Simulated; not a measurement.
With plane-wave PAW r²SCAN, CsCl in the rock salt structure (Fm-3m) relaxes to a = 7.006 Å. Cs has 6 nearest neighbours from 3.50 Å (octahedral); Cl has 6 nearest neighbours from 3.50 Å (octahedral). Its formation energy from the elements is -2.19 eV/atom, with no fitted shifts.

The Kohn–Sham gap is 5.48 eV (smallest direct gap 5.51 eV). The valence maximum lies at X and the conduction minimum at Γ. The screened hybrid HSE06 puts the gap at 6.17 eV. Gap from r²SCAN with spin–orbit coupling: 5.41 eV. Electrons at the band edge weigh 0.42 mₑ (isotropic).

An equation-of-state fit gives a bulk modulus of 14.3 GPa. Bader charges are Cs +0.86, Cl -0.86 e.

The first step of the workflow began from a Materials Project structure, measured or hypothetical; the Crystallography Open Database files this formula in space group No. 225, but the cells were not matched. It is not the phase usual at ambient conditions (space group No. 221). Symmetry was held in the r²SCAN relaxation; whether a distortion lowers the energy is not shown. The references are the lowest solids computed at this level, not always the standard phases (solids in place of the gases). Spin–orbit coupling is left out wherever it is not named.

Potentials: the earlier of the program's two PAW sets. The files were generated under PBE; for other functionals the program regenerates the frozen cores, and for LDA and PBEsol the local potential too.
